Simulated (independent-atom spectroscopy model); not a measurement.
Simulated: angle-resolved photoelectron peak ratio of a uniform film on a substrate, with effective attenuation lengths from TPP-2M inelastic mean free paths (nominal band gaps) corrected for elastic scattering by the single-scattering albedo, Dirac-Hartree-Slater cross sections, magic-angle geometry in the dipole approximation. Angles are from the surface normal. Film SrTiO₃ (5.05 g/cm³) on InP (4.81 g/cm³), photon energy 1486.7 eV, peaks O 1s (film) and In 3d5/2 (substrate).

Attenuation lengths: 1.59 nm for the film peak in the film, 1.72 nm for the substrate peak in the film and 1.98 nm in the substrate.

**Question.** The model is R = R∞·[1 − exp(−d/(L_f cos θ))]/exp(−d/(L_s cos θ)), with L_f and L_s the lengths of the film and substrate peaks in the film, and R∞ = 0.4482 the ratio of the two bulk signals. How thick is the film?

```
emission angle (°)  film/substrate ratio
                 0                  1.21
                10                  1.24
                20                  1.35
                30                  1.57
                40                  1.99
                45                  2.36
                50                  2.91
                55                  3.81
```

**Answer.** d = 2.2 nm. At normal emission 1 − exp(−d/L_f) = 0.749 and exp(−d/L_s) = 0.278, which gives R ≈ 1.21.
